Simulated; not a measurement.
# Structures of K2Pd: which is lowest?

Plane-wave DFT with scalar-relativistic PAW potentials, cutoff 420 eV, Γ-centred meshes chosen by cell and gap, Gaussian smearing with energies taken to zero width. Every cell was relaxed (cell and atoms) in a run of its own, within the symmetry of its start. Functional: PBEsol.

Relaxed structures (starts from databases or built by putting these elements on another compound's sites):
A. P6/mmm, 3 atoms in the computed cell, a = 5.456 Å, c = 3.267 Å; sites (symmetry × multiplicity) K -6m2 × 2, Pd 6/mmm × 1; start: built
B. P4/mmm, 3 atoms in the computed cell, a = 5.657 Å, c = 3.333 Å; sites (symmetry × multiplicity) K mmm. × 2, Pd 4/mmm × 1; start: database

Task: Rank them by energy. Could pressure change the order?

Result:
| structure | group | E − E(lowest) (meV/atom) | V (Å³/atom) | gap on mesh (eV) |
| --- | --- | --- | --- | --- |
| B | P4/mmm | 0.0 | 35.56 | 0.00 |
| A | P6/mmm | 75 | 28.07 | 0.00 |

B is lowest, 75 meV/atom under A. A is denser by 7.48 Å³/atom, so pressure favours it: ΔE/ΔV, with ΔE in eV and 1 eV/Å³ = 160.2 GPa, gives about 1.6 GPa for equal enthalpy if both cells were rigid, a rough figure since the two compress differently. Other structures may lie lower than all of these, and vibrations aren't counted.

Of two timed runs behind this (PBEsol cell relaxation; inputs of 3 atoms), the shorter needed 32 s of wall time and the longer 59 s, on one thread of Intel Xeon 6975P-C (Granite Rapids) or Intel Xeon at 2.5 GHz (Skylake/Cascade Lake). The hosts were shared with other jobs. The program was a development build.
